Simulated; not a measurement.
Here is the system:

Ce:
```
CELL_PARAMETERS angstrom
      0.00000     2.36566     2.36566
      2.36566     0.00000     2.36566
      2.36566     2.36566     0.00000
ATOMIC_POSITIONS crystal
  Ce 0.00000 0.00000 0.00000
```

This is the PBE-relaxed structure.

Problem. All from the unnamed program at the PBE level (PAW), unless another level is named. Predict the Young's modulus.

Solution. 75.4 GPa.

Problem. And the elastic constants (relaxed ions, GPa)?

Solution. C11 = 59.8, C12 = 25.7, C44 = 49.9.

Space group Fm-3m (fcc (Cu type)). The cell was relaxed with PBE under the symmetry of its start. The workflow began spin-polarised and lost its moments. The volume lies over 15 % below that of the usual cell of this phase: another minimum, or an error of the functional. The 4f shell is in the valence. No Hubbard U is applied. As this level gives no gap, shear constants depend on the k-mesh and smearing (Fermi–Dirac, 0.1 eV here). On the denser mesh and wider smearing of the elastic run this cell carries a stress of 0.4 GPa. Spin–orbit coupling is left out wherever it is not named.

Potentials: the earlier of the program's two PAW sets.
